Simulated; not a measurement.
RbBi: what changed settings do

The reference input for the program (plane-wave DFT with PAW):

```yaml
crystal:
  lattice:
    - [4.685266, 0.0, 0.0]
    - [0.0, 4.685266, 0.0]
    - [0.0, 0.0, 3.858881]
  atoms:
    - { symbol: Rb, position: [0.5, 0.5, 0.5] }
    - { symbol: Bi, position: [0.0, 0.0, 0.0] }
basis:
  ecutwfc: 420
kpoints:
  mp_grid: { grid: [4, 4, 4] }
hamiltonian:
  xc: pbe
scf:
  occupations: { method: gaussian, width: 0.1 }
output:
  forces: true
  stress: true
  eigenvalues: true
```

Command:

```bash
dft run input.yaml --threads 1 --pin off --max-ram 1331MiB --backend cpu --events-out ev --progress --plain --runs-dir out
```

The run converges in 7 SCF iterations on 18 irreducible k-points: pressure -0.23 GPa, no gap.

Settings here are deliberately varied, not converged. Each trial's input is given as a difference from the reference's; energies are extrapolated to zero smearing where there is one, and pressure is positive in compression.

Problem. Trial 1:

```diff
 crystal:
   atoms:
-    - { symbol: Bi, position: [0.0, 0.0, 0.0] }
+    - { symbol: Bi, position: [0.0, 0.0, 0.0], spin: -3.0 }
 hamiltonian:
-  xc: pbe
+  xc: pw92
+  dispersion: d4
 scf:
+  lower_state_search: "off"
 output:
+  populations: true
+magnetization:
+  spin_polarized: true
```

How does this run end?

Solution. The run converges in 20 SCF iterations on 18 irreducible k-points: pressure -3.17 GPa, no gap, cell moment 0.00 μB. It warns that the dispersion damping is borrowed from another functional; that the starting moments were lost.

Problem. Trial 2:

```diff
 kpoints:
-  mp_grid: { grid: [4, 4, 4] }
+  mp_grid: { grid: [5, 3, 1], shift: [0.5, 0.5, 0.5] }
```

How does this run end?

Solution. The run converges in 7 SCF iterations on 6 irreducible k-points: energy 377 meV per atom below the reference, pressure -3.00 GPa, no gap. It warns that the mesh lowers the symmetry.

Run times: 3 timed runs behind this (inputs of 2 atoms) took 2 to 15 s of wall time each, on one thread (processor not recorded). The program was a development build.
